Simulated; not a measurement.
rocksalt-structured CmBi

Level of theory: DFT, PBE+U (U_eff = 2 eV on Cm 5f) with spin–orbit coupling, two-component spinors; plane waves to 420 eV with PAW datasets, Γ-centred 8×8×8 mesh, 0.05 eV Gaussian smearing; PAW files: the program's generated set soft_2.

```xyz
2
Lattice="0.0000 3.2144 3.2144 3.2144 0.0000 3.2144 3.2144 3.2144 0.0000" Properties=species:S:1:pos:R:3 pbc="T T T"
Cm    3.2144    3.2144    3.2144
Bi    0.0000    0.0000    0.0000
```

The compound is reported in the structure type of the start.

Magnetic state: ferromagnetic, site spin moments Cm 5.94 μB, along [001] (Cartesian), which lowers the symmetry.

The run above is the reference. The same cell was run again with other input settings; several of them aren't fit for production, so the rows show the settings' effect and aren't properties of the material.

| keys changed | outcome | ΔE (meV/atom) | P (GPa) | gap on the mesh (eV) | cell moment (μB) | largest force component (eV/Å) | SCF iterations | rough core-seconds | new warnings |
| --- | --- | --- | --- | --- | --- | --- | --- | --- | --- |
| none (reference) | converged | 0.0 | 0.0 | metal | 6.71 | 0.000 | – | – | – |
| basis.ecutwfc: 420 → "800 eV"; kpoints.mp_grid.grid: [8, 8, 8] → [4, 4, 4] | converged | 16.6 | -0.3 | metal | 6.72 | 0.000 | 16 | 80 | – |
| kpoints.mp_grid.grid: [8, 8, 8] → [12, 12, 12]; hamiltonian.dispersion: "d4" | converged | – | -3.5 | metal | 6.72 | 0.000 | 22 | 300 | – |
| hamiltonian.xc: "pbe" → "lda"; scf.occupations.method: "gaussian" → "cold"; scf.occupations.width: 0.05 → 0.001 | converged | – | -4.6 | metal | 6.64 | 0.000 | 23 | 120 | – |
| kpoints.mp_grid.grid: [8, 8, 8] → [3, 3, 3] | converged | 76.4 | 0.0 | metal | 6.77 | 0.000 | 16 | 27 | – |
| scf.initial_density.chi_scale: 0.3; scf.occupations.method: "gaussian" → "fermi_dirac"; accuracy: "medium" | converged | -0.2 | 0.0 | metal | 6.72 | 0.000 | 21 | 120 | – |
| scf.initial_density.chi_scale: 0.3 | converged | 0.0 | 0.0 | metal | 6.71 | 0.000 | 21 | 140 | – |

ΔE is the energy with the smearing extrapolated to zero. It is left out where the change alters the Hamiltonian or the spin treatment. The varied runs start from atomic densities (corrected by the program's trained start where that serves), with the default search for lower states unless a row changes it, while the reference went on from a saved state, so a magnet may end in another state whatever the setting.

Question: What happens with these changes: hamiltonian.hubbard: {"sites": [{"species": "Cm", "l": "f", "u_eff": 2.0}]} → {"sites": [{"species": "Cm", "l": "f", "u_eff": 2.0}], "double_counting": "fll"}; scf.lower_state_search: "full"?

Answer: outcome converged, P (GPa) 0.0, gap on the mesh (eV) metal, cell moment (μB) 6.71, largest force component (eV/Å) 0.000, SCF iterations 21, rough core-seconds 130, new warnings stability check not made.

The pair part of a dispersion correction pulls inward (a three-body part mostly pushes out), and in metals and ionic crystals with large ions it often overbinds.

2 further runs (cut off, refused for memory, with changed atoms or starts, or in doubt) are left out.

Of the reference: Open d and f shells can converge to several self-consistent states; this is the one that the run reached. Site moments are of spin, integrated over Gaussian weights of 0.5 Å, which gives about a tenth less on f atoms than spheres do. No antiparallel order was tried.

Hardware for the timed runs behind this: 4 threads of Intel Xeon Platinum 8375C (Ice Lake). The hosts were shared, and the program was a development build.
